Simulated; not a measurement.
# Ba6LiNb2IrCl2O12: Field gradients at the nuclei

The cell is a Materials Project structure (computed, not necessarily an observed phase).

```
Ba Li Nb Ir Cl O
1.0
     5.97955    0.00000    0.00000
     2.98839    5.50613    0.00000
     0.00094    2.15433   14.84038
Ba Li Nb Ir Cl O
6 1 2 1 2 12
Direct
  0.69164 0.61651 0.36083
  0.66280 0.67426 0.78334
  0.30667 0.38656 0.63293
  0.38546 0.22883 0.90239
  0.65767 0.68371 0.08372
  0.34424 0.31069 0.21227
  0.19633 0.60486 0.00186
  0.01511 0.96955 0.81267
  0.98318 0.03317 0.18362
  0.98197 0.03539 0.00099
  0.32205 0.35504 0.42427
  0.68088 0.63821 0.57551
  0.86300 0.83205 0.92748
  0.69217 0.10845 0.74689
  0.80190 0.89326 0.24950
  0.19939 0.10800 0.74671
  0.17600 0.64738 0.77140
  0.11915 0.22034 0.07245
  0.82776 0.34652 0.23366
  0.66041 0.22031 0.07273
  0.12882 0.73857 0.10637
  0.30411 0.83169 0.92751
  0.30601 0.89148 0.24863
  0.85998 0.28140 0.88656
```

Sites (sets of like atoms) are named by element and the number of their first atom in this list.

Level of theory: DFT, PBE, plane waves and PAW, scalar-relativistic, 420 eV cutoff, Γ-centred 4×4×2 k-points, Fermi–Dirac smearing 0.02 eV.

C_Q = eQV_zz/h, which is 24.18 MHz for Q = 1 b and V_zz = 10²¹ V/m²; η = (V_xx − V_yy)/V_zz.

¹³⁷Ba: I = 3/2, Q = 236.0 mb; 6Li: I = 1, Q = -0.8080 mb; ⁹³Nb: I = 9/2, Q = -320.0 mb; ¹⁹³Ir: I = 3/2, Q = 751.0 mb; ³⁵Cl: I = 3/2, Q = -81.12 mb; ¹⁷O: I = 5/2, Q = -25.58 mb. Q values from Pyykkö, Mol. Phys. 116, 1328 (2018).

| site | atoms (order as listed) | first shell | V_zz (10²¹ V/m²) | η | C_Q (MHz) |
| --- | --- | --- | --- | --- | --- |
| Ba1 | 1 | 3 O at 2.57–2.58 Å, 3 Cl at 3.24–3.40 Å | -11.07 | 0.28 | -63.2 |
| Ba2 | 2 | 7 O at 2.47–3.00 Å, 1 Cl at 3.15 Å | -14.09 | 0.51 | -80.4 |
| Ba3 | 3 | 3 O at 2.59–2.69 Å, 3 Cl at 3.16–3.36 Å | -12.76 | 0.48 | -72.8 |
| Ba4 | 4 | 1 Li at 2.72 Å, 9 O at 2.73–3.02 Å | 13.96 | 0.22 | 79.6 |
| Ba5 | 5 | 11 O at 2.70–3.35 Å; also 2 Li at 3.28–3.29 Å, 1 Ba at 3.75 Å | -4.36 | 0.76 | -24.9 |
| Ba6 | 6 | 7 O at 2.65–3.02 Å, 1 Cl at 3.22 Å | -6.65 | 0.78 | -38.0 |
| Li | 7 | 3 O at 1.82–2.04 Å; also 2 O at 2.75–2.76 Å | 0.24 | 0.78 | -0.005 |
| Nb8 | 8 | 6 O at 1.91–2.21 Å | 4.59 | 0.65 | -35.5 |
| Nb9 | 9 | 6 O at 1.90–2.29 Å | 3.75 | 0.26 | -29.0 |
| Ir | 10 | 6 O at 2.03–2.14 Å | 12.29 | 0.46 | 223 |
| Cl11 | 11 | 4 Ba at 3.16–3.40 Å | -2.02 | 0.12 | 3.97 |
| Cl12 | 12 | 4 Ba at 3.15–3.36 Å | -2.23 | 0.25 | 4.37 |
| O13 | 13 | 1 Li at 2.03 Å, 1 Ir at 2.14 Å, 1 Nb at 2.21 Å; also 3 Ba at 2.73–2.96 Å | 7.64 | 0.36 | -4.73 |
| O14 | 14 | 1 Nb at 1.91 Å; also 3 Ba at 2.59–2.91 Å | -1.76 | 0.35 | 1.09 |
| O15 | 15 | 1 Nb at 1.90 Å; also 3 Ba at 2.57–3.25 Å | -1.28 | 0.81 | 0.792 |
| O16 | 16 | 1 Nb at 1.91 Å; also 3 Ba at 2.59–2.92 Å | -1.75 | 0.36 | 1.08 |
| O17 | 17 | 1 Nb at 1.96 Å; also 4 Ba at 2.69–3.00 Å | -1.48 | 0.91 | 0.918 |
| O18 | 18 | 1 Ir at 2.09 Å, 1 Nb at 2.29 Å, angle 77°; also 1 Li at 2.75 Å, 3 Ba at 2.75–3.01 Å | 9.30 | 0.49 | -5.75 |
| O19 | 19 | 1 Nb at 1.98 Å; also 4 Ba at 2.58–3.02 Å | 1.59 | 0.74 | -0.985 |
| O20 | 20 | 1 Ir at 2.09 Å, 1 Nb at 2.28 Å, angle 77°; also 3 Ba at 2.75–3.02 Å, 1 Li at 2.76 Å | 9.26 | 0.49 | -5.73 |
| O21 | 21 | 1 Li at 1.82 Å, 1 Ir at 2.10 Å, 1 Nb at 2.12 Å; also 3 Ba at 2.65–3.04 Å | 8.39 | 0.22 | -5.19 |
| O22 | 22 | 1 Li at 2.04 Å, 1 Ir at 2.14 Å, 1 Nb at 2.21 Å; also 3 Ba at 2.74–2.96 Å | 7.63 | 0.36 | -4.72 |
| O23 | 23 | 1 Nb at 1.90 Å; also 3 Ba at 2.57–3.23 Å | -1.29 | 0.78 | 0.799 |
| O24 | 24 | 1 Ir at 2.03 Å, 1 Nb at 2.17 Å, 1 Ba at 2.47 Å; also 2 Ba at 3.01 Å | 7.32 | 0.33 | -4.53 |

At O18 and O20 V_zz points along the shorter of its two bonds, to Ir (within 4°) in each case. At Ba2 V_zz points along its shortest bond, to O (within 2°). At Ba4 V_zz points along its one bond to Li (within 2°).

The largest force is 0.5 eV/Å, so the atoms aren't at the calculated equilibrium and relaxing them would move these values. Spin–orbit coupling is left out, which by the program's warning shifts gradients at and beside heavy atoms such as Ir by some per cent, and by up to a factor of two. With these PAW files V_zz is typically within 2 to 3 % of all-electron values, but misses above 10 % occur on Li.

Cost: the run behind this (24 atoms in its input) needed 6.5 min on 2 threads of Intel Xeon at 2.5 GHz (Skylake/Cascade Lake), with a peak memory of 1.5 GiB. Command: `dft run input.yaml --threads 2 --pin off --max-ram 5120MiB --backend cpu --events-out ev --progress --plain --runs-dir out`. The host was shared, and the program was a development build.
